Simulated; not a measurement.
## How far is this Bi₄F from the hull?

Theory: DFT PBE, scalar-relativistic, plane waves, PAW. Settings: cutoff 420 eV, Γ-centred meshes spaced at most about 0.3 Å⁻¹, and about 0.25 Å⁻¹ or finer for metals (2π included), Gaussian smearing. No spin polarisation.

The zero of energy is the elements' standard structures at the same level (F₂ as a molecule); no fitted shifts are applied.

Temperature and zero-point effects are left out. These runs have no spin–orbit coupling, which can matter for Bi.

The competitors are the elements and 2 reference phases of this chemical system (from databases or known types: BiF3, BiF5), relaxed at the same level; other known phases may be missing.

The candidate was reached from: SnI4 type (P-43m).

Space group P-43m (No. 215). a = 5.311 Å, b = 5.311 Å, c = 5.311 Å, α = 90.00°, β = 90.00°, γ = 90.00°
```json
{"atom": "Bi", "site": "4e", "symmetry": ".3m", "x": "0.2852", "y": "0.2852", "z": "0.2852"}
{"atom": "F", "site": "1a", "symmetry": "-43m", "x": "0.0000", "y": "0.0000", "z": "0.0000"}
```

The lowest competing mixture at this composition:

```json
{"phase": "Bi", "space group": "-", "source": "element", "share of atoms": "0.7333", "ΔE_f (eV/atom)": "0.000"}
{"phase": "BiF3", "space group": "Pnma (No. 62)", "source": "Materials Project", "share of atoms": "0.2667", "ΔE_f (eV/atom)": "-2.420"}
```

Question: What are the hull's energy here, the candidate's formation energy and its margin?

Answer: The hull lies at -0.645 eV/atom, the weighted sum of the last column. The candidate has -0.353 eV/atom, which is 0.29 eV/atom above it. The candidate matches no cell in the subsets of the Crystallography Open Database and the Materials Project at hand. A phase this far over the hull is unlikely to be made.
